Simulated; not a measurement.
## All-electron DFT: BeCo

This is a strained, rattled cell of BeCo, made from a database structure (from COD 9008806).

Method: development build, DFT, PBE, all-electron full-potential LAPW, scalar-relativistic, point nucleus. Coarse mesh: 3×3×3 Γ-centred, σ = 0.15 eV (Fermi–Dirac). In metals such a mesh can move stress, forces and moments by their own size. Spin-polarised from the start moments 0, 3 μB (atoms as listed), with no search for lower states.

Extended XYZ with forces in eV/Å (energy in eV, pressure in GPa):

```xyz
2
Lattice="2.6163 0.0337 0.1279 0.0337 2.6519 -0.0244 0.1279 -0.0244 2.5499" Properties=species:S:1:pos:R:3:forces:R:3 pbc="T T T" free_energy=-38319.2754 pressure=20.78
Be    1.8921    0.0851    2.1897    1.9346    3.1460   -1.1989
Co    3.4660    1.8443    3.4461   -1.9346   -3.1460    1.1989
```

Stress xx yy zz yz xz xy in GPa, positive in compression: 23.61 8.52 30.20 -6.20 -19.65 11.35.

```yaml
Total_moment: 0.83 μB
Absolute_moment: 0.93 μB
```

## Single point on Be2Co

System: Be2Co placed on the sites of the CdI2 structure (a generated, not necessarily known, phase), then sheared and rattled, one atom being moved towards a neighbour.

PBE, full-potential LAPW, scalar-relativistic, cores by Dirac's equation, point nucleus. Sampling: 3×3×2 (shift 0.0, 0.0, 0.5 mesh steps) mesh with 0.15 eV Fermi–Dirac smearing (a coarse mesh, not converged over the zone). For a metal, stress, forces and moments on so few k-points can be far from the converged ones. Spin-restricted. So it leaves out the moments that atoms of Co often carry. Labels count atoms in the order given.

```
Co Be
1.0
     2.77620   -0.03235   -0.03146
    -1.41611    2.50527    0.01905
    -0.05137    0.00626    5.05216
Co Be
1 2
Direct
  0.35187 0.12141 0.34947
  0.80883 0.86988 0.57422
  0.10983 0.52532 0.12095
```

**Question.** Predict the output of the run.

**Answer.** 
```
atom  Fx (eV/Å)  Fy (eV/Å)  Fz (eV/Å)
 Co1      2.492      2.105     -1.049
 Be2     -2.111     -1.430      3.917
 Be3     -0.381     -0.675     -2.868
```

Stress (GPa; xx, yy, zz, yz, xz, xy; compression positive): 4.63, -0.82, 29.15, -4.07, -8.82, 1.46.

| Property | Result |
| --- | --- |
| Pressure | 10.99 GPa |
| Largest force | 4.674 eV/Å |
